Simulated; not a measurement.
Rough median cost of workflow steps relative to one bare SCF run of the same crystal on the same shared machine, with the number of crystals in brackets; PBE (plane waves, PAW), class «rare-earth compounds», by atoms in the cell. Steps use their own meshes (coarser for the first relaxation) and ran only where they fitted a budget, so dear cases are under-counted. Only crystals with a rigid volume series count; elastic constants and phonons: gapped ones; HSE06 runs at 420 eV.

| step | 1 to 2 atoms | 3 to 6 |
|---|---|---|
| first relaxation (coarse mesh) | 3 (37) | 3 (32) |
| final relaxation | 4 (37) | 3 (32) |
| SCF, bands and DOS | 4 (37) | 4 (32) |
| six volumes for the equation of state | 6 (37) | 6 (32) |

Potentials: the later of the program's two PAW sets.

The program is a plane-wave DFT code.
